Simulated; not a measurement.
## RbSr$_{2}$Nb$_{3}$O$_{10}$: predicting SCF behaviour

We look at RbSr$_{2}$Nb$_{3}$O$_{10}$: the coordinates of a database entry, unrelaxed (space group P4/mmm), with 16 atoms per cell. Forces or pressure are large there, so the entry is far from the computed equilibrium and may be faulty or of a sample under other conditions, or the chosen U doesn't suit it. Source: COD entry 1526803, which need not be the ambient phase.

```yaml
crystal:
  lattice:
    - [3.89440, 0.00000, 0.00000]
    - [0.00000, 3.89440, 0.00000]
    - [0.00000, 0.00000, 15.27100]
  atoms:
    - { symbol: O, position: [0.00000, 0.50000, 0.26500] }
    - { symbol: O, position: [0.50000, 0.00000, 0.26500] }
    - { symbol: O, position: [0.00000, 0.50000, 0.73500] }
    - { symbol: O, position: [0.50000, 0.00000, 0.73500] }
    - { symbol: O, position: [0.00000, 0.00000, 0.40000] }
    - { symbol: O, position: [0.00000, 0.00000, 0.60000] }
    - { symbol: Rb, position: [0.50000, 0.50000, 0.50000] }
    - { symbol: O, position: [0.00000, 0.50000, 0.00000] }
    - { symbol: O, position: [0.50000, 0.00000, 0.00000] }
    - { symbol: Nb, position: [0.00000, 0.00000, 0.00000] }
    - { symbol: Nb, position: [0.00000, 0.00000, 0.28870] }
    - { symbol: Nb, position: [0.00000, 0.00000, 0.71130] }
    - { symbol: Sr, position: [0.50000, 0.50000, 0.14610] }
    - { symbol: Sr, position: [0.50000, 0.50000, 0.85390] }
    - { symbol: O, position: [0.00000, 0.00000, 0.12900] }
    - { symbol: O, position: [0.00000, 0.00000, 0.87100] }
```

Atoms are numbered from 1 in the order listed.

Computed with DFT, LDA+U, PAW, plane waves, scalar-relativistic in a development build ahead of 0.2.0.

* Hubbard term (Dudarev form): U − J = 1.1 eV on Nb d, on Löwdin-orthonormalised all-electron atomic orbitals
* Plane-wave cutoff: 420 eV
* k-point mesh: 4×4×1 (Γ-centred)
* Occupations: Fermi–Dirac smearing, 0.05 eV
* Spin: collinear, starting moments Nb10 1.00, Nb11 1.00, Nb12 1.00 μB

The starting density is a sum of atomic densities. β is the mixing step of the charge; the magnetisation has a step of its own, which the program sets unless it is named.

Only one magnetic start was run, with no search, so the state need not be the lowest.

Default run: converged in 16 iterations, non-magnetic, a gap of 1.29 eV on the k-mesh. The search for lower states is off, and runs that name a mixer don't switch to direct minimisation.

Change to cutoff 180 eV (limit 100 iterations). Does it converge, and to what?

Converged in 16 iterations: free energy shifted by +7711 meV/atom, so these numbers say nothing of the material, forces change by up to 2.741 eV/Å, pressure 16.2 GPa against 0.1.

What happens with Anderson, β 0.5, backtracking line search (limit 100 iterations)?

Converged in 16 iterations: the same free energy.

What happens with iteration limit 12?

Not converged after 12 iterations. The run is cut off after 12 iterations, too early to settle (residual 1.5e+01 eV at the start, 1.1e-05 eV at the end).

The run was started with:
```sh
dft run input.yaml --threads 2 --pin off --max-ram 5120MiB --backend cpu --events-out ev --progress --plain --runs-dir out
```

Machine: 2 threads of Arm Neoverse V2 (shared host).

Estimate the wall time and peak memory of the default run on this machine.

12 s, 0.72 GiB (16 iterations, 6 k-points after symmetry).
